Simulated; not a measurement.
## zincblende-structured RaSe

The computed numbers are results of LDA, scalar-relativistic (no spin polarisation) in a plane-wave PAW code at 600 eV, Γ-centred 6×6×6 mesh, 0.05 eV Gaussian smearing. The datasets are the program's generated set soft_2.

```cif
data_structure
_symmetry_space_group_name_H-M 'F-43m'
_symmetry_Int_Tables_number 216
_cell_length_a 7.3361
_cell_length_b 7.3361
_cell_length_c 7.3361
_cell_angle_alpha 90.000
_cell_angle_beta 90.000
_cell_angle_gamma 90.000
_cell_volume 394.82
loop_
_atom_site_label
_atom_site_type_symbol
_atom_site_symmetry_multiplicity
_atom_site_Wyckoff_symbol
_atom_site_fract_x
_atom_site_fract_y
_atom_site_fract_z
_atom_site_occupancy
Ra1 Ra 4 a 0.00000 0.00000 0.00000 1
Se1 Se 4 d 0.25000 0.25000 0.75000 1
```

This is a trial structure: the heavier alkaline earths' oxides and chalcogenides take the rock-salt structure.

Q: Which orbitals make up the states within about 0.6 eV of each band edge?

A: Valence edge: Se 4p 96 %. Conduction edge: Ra 7s 78 %, Se 4s 14 %. Shares are among the projected shells; the gap is 1.74 eV.

Density of states (tetrahedra, averaged over 0.3 eV; states/eV per cell of 2 atoms; energy in eV from the Fermi level; projections on Löwdin-orthogonalised atomic orbitals, summed over sites):

```csv
E,total,Se 4p,Ra 7s,Ra 6p,Se 4s,Ra 6s
-2.50,0.0,0.0,0.0,0.0,0.0,0.0
-2.20,0.9,0.7,0.2,0.0,0.0,0.0
-1.90,5.3,4.3,0.8,0.0,0.0,0.0
-1.60,1.5,1.3,0.1,0.0,0.0,0.0
-1.30,8.5,7.8,0.0,0.3,0.0,0.0
-1.00,3.8,3.5,0.0,0.1,0.0,0.0
-0.70,0.0,0.0,0.0,0.0,0.0,0.0
-0.40,0.0,0.0,0.0,0.0,0.0,0.0
-0.10,0.0,0.0,0.0,0.0,0.0,0.0
0.20,0.0,0.0,0.0,0.0,0.0,0.0
0.50,0.0,0.0,0.0,0.0,0.0,0.0
0.80,0.0,0.0,0.0,0.0,0.0,0.0
1.10,0.0,0.0,0.0,0.0,0.0,0.0
1.40,0.1,0.0,0.1,0.0,0.0,0.0
1.70,0.2,0.0,0.1,0.0,0.0,0.0
2.00,0.2,0.0,0.2,0.0,0.0,0.0
2.30,2.7,0.1,0.4,0.0,0.0,0.0
2.60,2.5,0.2,0.7,0.0,0.1,0.0
2.90,0.9,0.1,0.3,0.0,0.0,0.0
3.20,2.5,0.1,0.2,0.0,0.0,0.0
3.50,3.9,0.1,0.3,0.0,0.0,0.0
3.80,0.8,0.0,0.0,0.0,0.0,0.0
4.10,2.6,0.0,0.1,0.0,0.0,0.0
```

Formal charges Ra²⁺, Se²⁻ balance and leave closed shells on every ion, so a band insulator is expected, and the gap is 1.74 eV.

The lowest excitation takes an electron from Se back to Ra, as in polar semiconductors.

Kohn–Sham gaps of semilocal functionals lie under measured ones, often by a third or more. Spin–orbit coupling, which matters for such heavy elements, is left out.

The LDA single point behind this (2 atoms in its input) took 19 s (wall time) on 4 threads of Arm Neoverse N1. Launch command: `dft run input.yaml --threads 4 --pin off --max-ram 4096MiB --backend cpu --events-out ev --progress --plain --runs-dir out`. The host was shared, so the time is rough. The program was a development build.
